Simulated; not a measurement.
LaAs (rock salt, space group No. 225) at seven volumes, PBE in a plane-wave PAW code, scaled uniformly. One row is withheld.

| V (Å³/atom) | P (GPa) |
|---|---|
| 27.039 | 7.42 |
| 27.931 | 4.57 |
| 28.822 | 2.11 |
| 29.713 | -0.01 |
| 30.605 | -1.81 |
| 31.496 | ? |
| 32.388 | -4.69 |

Problem. Fit the shown pressures and predict the withheld one.

Solution. P = (3/2)B₀(x^(7/2) − x^(5/2))[1 + (3/4)(B′ − 4)(x − 1)] with x = (V₀/V)^(2/3). Least squares on the six rows gives V₀ = 29.713 Å³/atom, B₀ = 64.9 GPa, B′ = 4.09. At V = 31.496, x = 0.9619 and P = -3.36 GPa. The run itself gave -3.36 GPa.

Space group Fm-3m (rock salt). The first step of the workflow began from a Materials Project structure, measured or hypothetical; the Crystallography Open Database files this formula in space group No. 225, but the cells were not matched. Its standing as an ambient phase is unchecked. The PBE relaxation kept the symmetry of its start; of distortions, only those at the zone centre were tested. Spin–orbit coupling is left out wherever it is not named.

Potentials: the later of the program's two PAW sets.
